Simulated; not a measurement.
Ga (body-centred tetragonal, space group No. 139) at seven volumes, DFT-LDA with PAW potentials, shape and atoms relaxed at each. One row is withheld.

| V (Å³/atom) | P (GPa) |
|---|---|
| 15.567 | ? |
| 16.080 | 4.71 |
| 16.593 | 2.14 |
| 17.106 | 0.00 |
| 17.619 | -1.78 |
| 18.133 | -3.24 |
| 18.646 | -4.50 |

Task: Fit the shown pressures and predict the withheld one.

Result: P = (3/2)B₀(x^(7/2) − x^(5/2))[1 + (3/4)(B′ − 4)(x − 1)] with x = (V₀/V)^(2/3). Least squares on the six rows gives V₀ = 17.107 Å³/atom, B₀ = 64.9 GPa, B′ = 5.10. At V = 15.567, x = 1.0649 and P = 7.79 GPa. The run itself gave 7.79 GPa.

Space group I4/mmm (body-centred tetragonal). The workflow started from a Materials Project entry (that database holds measured and hypothetical structures alike); the Crystallography Open Database copy checked does not list it. It is not the phase usual at ambient conditions (space group No. 64). The cell was relaxed with LDA under the symmetry of its start; whether a distortion lowers the energy is not shown.

Potentials: the earlier of the program's two PAW sets. The files were generated under PBE; for other functionals the program regenerates the frozen cores, and for LDA and PBEsol the local potential too.
